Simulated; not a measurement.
In DFT-HSE06 with PAW potentials, LiNbO₃ in the trigonal phase (R3c; Li on 6a, Nb on 6a, O on 18b) relaxes to a = 5.133 Å, c = 13.840 Å.

The Kohn–Sham gap is 5.13 eV (indirect). Gap from HSE06 with spin–orbit coupling: 5.08 eV (at the special points and the edges found without it).

An equation-of-state fit gives a bulk modulus of 110 GPa. Bader charges are Li +0.91, Nb +2.94, O -1.28 e.

Symmetry was held in the HSE06 relaxation. The run is not spin-polarised. The hybrid was solved on a coarse mesh, the path and, where they were found, the r²SCAN edge points; its band edges are the extreme levels among these. Spin–orbit coupling is left out wherever it is not named.

Potentials: the later of the program's two PAW sets.
